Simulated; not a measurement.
Polymorphs of Ru, each relaxed with the unnamed program at the PBE level (PAW):

A: bcc (W type) (Im-3m), a = 3.053 Å, b = 3.053 Å, c = 3.053 Å, α = 90.00°, β = 90.00°, γ = 90.00°

B: dhcp (α-La type) (P6_3/mmc), a = b = 2.7088 Å, c = 8.7008 Å, α = β = 90.00°, γ = 120.00°

C: simple cubic (Pm-3m), a = 2.5109 Å, b = 2.5109 Å, c = 2.5109 Å, α = 90.00°, β = 90.00°, γ = 90.00°

D: diamond (Fd-3m), a = b = c = 5.454 Å, α = β = γ = 90.00°

E: body-centred tetragonal (I4/mmm), a = b = 3.2383 Å, c = 2.7351 Å, α = β = γ = 90.00°

Task: Order them by energy per atom at 0 K (lowest first) at the level PBE.

Result: B (+0 meV/atom), E (+436 meV/atom), A (+544 meV/atom), C (+1048 meV/atom), D (+1099 meV/atom)

Spin orders computed, not proven ground states: E ferromagnetic. Constructed cells (a structure type filled with these elements, in neither database checked): C. Typed or built starts, not in the databases checked: A; D; E. Not the usual ambient phase: A; B; C; D; E. Began spin-polarised and lost the moments: D. All cells were relaxed under the symmetry of their starts (and spin orders); stability against distortions was not tested throughout. Rows with no word on spin ran without spin polarisation. Spin–orbit coupling is left out wherever it is not named.

Energies hold the estimated change up to a 700 eV cutoff; steps of a few meV lie near the error of the meshes.

Potentials: the later of the program's two PAW sets.
